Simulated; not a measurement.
In PBE in a plane-wave PAW code, BaTiO₃ in the orthorhombic phase (Amm2; Ba on 2a, Ti on 2b, O on 2a, O on 4e) relaxes to a = 3.972 Å, b = 5.782 Å, c = 5.832 Å. Its formation energy from the elements is -3.09 eV/atom, with no fitted shifts.

It is gapped at this level: 2.39 eV (indirect). Electrons at the band edge weigh 0.57, 0.97, 1.5 mₑ (principal values).

An equation-of-state fit gives a bulk modulus of 87.0 GPa.

This is a known low-temperature phase of the composition, computed here at zero pressure and temperature. Symmetry was held in the PBE relaxation; its stability against distortions is not shown here. No spin polarisation was allowed. The references are the lowest solids computed at this level, not always the standard phases (solids in place of the gases). Scalar-relativistic: spin–orbit coupling is off unless named, which matters more the heavier the elements.

Potentials: the later of the program's two PAW sets.
